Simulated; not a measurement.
Q: Each is relaxed and computed with r²SCAN (plane waves, PAW). Which is the only one with a gap?
A) YSiRu, Pnma (Y on 4c, Si on 4c, Ru on 4c)
B) Ru2C, P-3m1 (C on 1a, Ru on 2d)
C) RuS2, Pa-3 (Ru on 4a, S on 8c)
D) LaSiRu, P4/nmm (La on 2c, Si on 2c, Ru on 2a)

A: C, RuS2, Pa-3 (Ru on 4a, S on 8c). RuS2: gap 0.89 eV (indirect); Ru2C: metal; LaSiRu: metal; YSiRu: metal. Constructed cells (a structure type filled with these elements, in neither database checked): Ru2C, P-3m1 (C on 1a, Ru on 2d). Standing as an ambient phase not checked: LaSiRu, P4/nmm (La on 2c, Si on 2c, Ru on 2a); YSiRu, Pnma (Y on 4c, Si on 4c, Ru on 4c). All cells were relaxed under the symmetry of their starts (and spin orders); stability against distortions was not tested throughout. Rows with no word on spin ran without spin polarisation. Spin–orbit coupling is left out wherever it is not named.

Potentials: the earlier of the program's two PAW sets. The files were generated under PBE; for other functionals the program regenerates the frozen cores, and for LDA and PBEsol the local potential too.
